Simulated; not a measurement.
Ga$_{2}$Se$_{3}$ (space group Cc)

```
Ga2Se3
1.0
    3.32476    -5.82461     0.00000
    3.32476     5.82461     0.00000
   -2.14360     0.00000     6.28168
Ga Se
4 6
Direct
  0.78170   0.27889   0.50498
  0.27889   0.78170   0.00498
  0.41433   0.58579   0.50121
  0.58579   0.41433   0.00121
  0.59329   0.74906   0.88919
  0.74906   0.59329   0.38919
  0.04624   0.21091   0.35826
  0.21091   0.04624   0.85826
  0.37728   0.90299   0.39396
  0.90299   0.37728   0.89396
```

Equation-of-state scan: isotropic scaling of the cell above, V₀ being its volume. The atoms relax within the cell's symmetry.

Method: PBEsol (plane waves to 420 eV, PAW, scalar-relativistic). k mesh 6×6×6 (Γ-centred), Fermi-Dirac smearing 0.05 eV. E stands for the smeared free energy. Compression counts positive. With the shape held, the modulus is that of even scaling; a crystal free to change shape is softer. Ga2Se3 was relaxed with its symmetry unable to fall. The zero of ΔE is the relaxed starting cell.

```csv
V (Å³/atom),ΔE (meV/atom)
21.897,32.7
22.505,17.3
23.113,7.2
23.721,1.7
24.329,0.0
24.938,1.5
25.546,withheld
26.154,12.3
26.762,20.9
```

Question: Fit a third-order Birch-Murnaghan form (E₀, V₀, B₀, B₀′ free) to the given rows and predict ΔE at V = 25.546.

Answer: Least squares on the 8 given rows: ΔE = E₀ + (9V₀B₀/16)·y²·[2 + (B₀′ − 4)y], y = (V₀/V)^(2/3) − 1, with V₀ = 24.331 Å³/atom, B₀ = 34.08 GPa (160.2 GPa = 1 eV/Å³; the term in eV is multiplied by 1000), B₀′ = 5.67, E₀ = -0.03 meV/atom; root-mean-square residual 0.03 meV/atom. At 25.546 the fit gives 5.8 meV/atom; the calculation gives 5.8 meV/atom, the same to the digits shown. For the pressure the fit gives -1.45 GPa against the computed -1.44 GPa.

(Under strain, the slope of the energy per volume gives the stress and its curvature an elastic modulus.)
